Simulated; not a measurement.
Input:

Input:
```yaml
crystal:
  lattice:
    - [4.9633440834, 0.0, 0.0]
    - [-2.4816720417, 4.298382064, 0.0]
    - [0.0, 0.0, 7.8057768994]
  atoms:
    - { symbol: Ca, position: [0.0, 0.0, 0.75] }
    - { symbol: Ca, position: [0.0, 0.0, 0.25] }
    - { symbol: In, position: [0.3333333333, 0.6666666667, 0.9519726383] }
    - { symbol: In, position: [0.6666666667, 0.3333333333, 0.0480273617] }
    - { symbol: In, position: [0.6666666667, 0.3333333333, 0.4519726383] }
    - { symbol: In, position: [0.3333333333, 0.6666666667, 0.5480273617] }
kpoints:
  mp_grid: { grid: [10, 10, 6] }
basis: { xc_grid: 2 }
hamiltonian:
  xc: pbe
  pseudopotentials: { kind: paw }
scf:
  occupations: { method: gaussian, width: 0.1 }
checkpoint: { read: metal.run }
output: { bader: true, populations: true }
```

Output (shortened):

```
Pseudopotential: Ca, paw, valence charge 10
Pseudopotential: In, paw, valence charge 13
Functional definition: PBE
Crystal: 6 atoms, lattice volume = 166.531 Å³
Basis set: ecut = 420 eV, 3261 PW (Γ), exchange–correlation on 72×72×108 points (8 copies of the dense FFT grid, shifted against one another)
Bands: 44, of which v1, the nominal top of the filled ones, is band 36 counted from 1 (35 counted from 0)
Symmetry: 24 space group operations
Space group: P63/mmc (ITA 194), of the structure as read, at distance tolerance 5.5e-5 Å
k-points: 56 of 600
Stability of the state it starts from, as read at its close in the unpolarized treatment …
iter 1 solved again at ethr=1.21e-7 eV; its pass at ethr=3.10e-3 eV (dr2=8.73e-5 eV) is discarded
SCF iter   1: F=—  HF=-26027.791906 eV  |F-HF|=—  |Δ(HF+E_count)|=         —  Δρ=1.48e-7  dr2=4.72e-11  ethr=1.21e-7  ⟨swp⟩=3.9  Hψ=18639  notcnv=0
preconditioner: auto → Kerker (q_TF=auto, 2.372 Å⁻¹)
SCF iter   2: F=-26027.791906 eV  HF=-26027.791906 eV  |F-HF|=7.28e-12  |Δ(HF+E_count)|=   3.49e-8  Δρ=8.38e-8  dr2=1.03e-11  ethr=1.00e-12  ⟨swp⟩=7.8  Hψ=9831  notcnv=0
SCF 1 converged in 2 iterations: F = -26027.791906 eV  dr2 = 1.03e-11
SCF converged after 2 iterations
Free energy (F): -26027.791906 eV
Harris-Foulkes:  -26027.791906 eV  (|F-HF|=7.28e-12)
Internal energy: -26027.786588 eV  (E = F + TS)
E sigma→0 (E₀):  -26027.789247 eV
Entropy (-TS):   -0.005318 eV (-0.886 meV/atom)
Fermi energy:    9.214756 eV
--- Per-component energies (eV) ---
  E_band       = -416.089591
  E_kinetic    = 1527.831458
  E_local      = -6153.881805  (includes V_loc(G=0)·N_el)
  E_nonlocal   = 1590.350777
  E_hartree    = 2349.153918
  E_xc         = -1137.938004
  E_vxc        = -742.582693  (∫ρ·V_xc dr)
  E_paw        = -18331.713941  (= ΣΔE_a)
  E_vpaw       = -1336.115388  (= ΣTr[D̂ρ^β])
  E_aug_tail   = 0.000091  (compensation charges beyond the density's cutoff)
  E_ewald      = -5871.589083
  E_smearing   = -0.005318  (= −TS)
  E_closure    = 0.000000  (closes the sum)
  Σ components = -26027.791906   (vs F -26027.791906, Δ=0.00e0)
  [band-id]    e_kinetic+e_local+e_nonlocal+2·e_hartree+e_vxc+e_vpaw+e_augmentation_tail = -416.089724   (vs E_band -416.089591, Δ=-1.33e-4)
--- Band table (eV; the first three rows and the last of 56) ---
  k-point 0: bands = ["-32.4797", "-32.4747", "-13.5505", "-13.5063", "-13.5063", "-13.4973", "-13.4973", "-13.4669", "-5.5799", "-5.5799", "-5.5532", "-5.5511", "-5.5511", "-5.5251", "-5.5251", "-5.4527", "-5.4527", "-5.4126", "-5.3260", "-5.2324", …
  k-point 1: bands = ["-32.4794", "-32.4751", "-13.5450", "-13.5057", "-13.5057", "-13.4979", "-13.4979", "-13.4725", "-5.5785", "-5.5785", "-5.5548", "-5.5548", "-5.5465", "-5.5188", "-5.5188", "-5.4575", "-5.4575", "-5.4306", "-5.3065", "-5.2318", …
  k-point 2: bands = ["-32.4785", "-32.4760", "-13.5298", "-13.5041", "-13.5041", "-13.4995", "-13.4995", "-13.4880", "-5.5746", "-5.5746", "-5.5618", "-5.5618", "-5.5273", "-5.5047", "-5.5047", "-5.4703", "-5.4703", "-5.4643", "-5.2687", "-5.2303", …
  k-point 55: bands = ["-32.4769", "-32.4769", "-13.5093", "-13.5093", "-13.5074", "-13.5074", "-13.5073", "-13.5073", "-5.6813", "-5.6813", "-5.5819", "-5.5819", "-5.5281", "-5.5281", "-5.4315", "-5.4315", "-5.3787", "-5.3787", "-5.3322", "-5.3322", …
--- Löwdin populations: 6 sites ---
  site symbol       q [e]
     0     Ca      8.2704
     1     Ca      8.2704
     2     In     13.7150
     3     In     13.7150
     4     In     13.7150
     5     In     13.7150
  spilling = 0.008320 (of n_electrons = 72.000000)
--- Bader charges: 6 sites ---
  site symbol  charge [e]  shift [e]
     0     Ca      1.2766     0.0000
     1     Ca      1.2766     0.0000
     2     In     -0.6383     0.0000
     3     In     -0.6384     0.0000
     4     In     -0.6383     0.0000
     5     In     -0.6383     0.0000
  shift: an alarm, by how much a part of what the PAW files miss would move the charge. Where it is large, compare
  with a run on PAW files of another source; a small one proves nothing
  estimated error of the sums over rays = 3.9e-4 e
```

Cost: very roughly 50 core-seconds on shared cores.

Space group P6_3/mmc. The first step of the workflow began from a Materials Project structure, measured or hypothetical; the Crystallography Open Database copy checked does not list it. Its standing as an ambient phase is unchecked. Symmetry was held in the PBE relaxation; of distortions, only those at the zone centre were tested. Spin–orbit coupling is left out wherever it is not named.

Potentials: the later of the program's two PAW sets.

The program is a plane-wave DFT code.
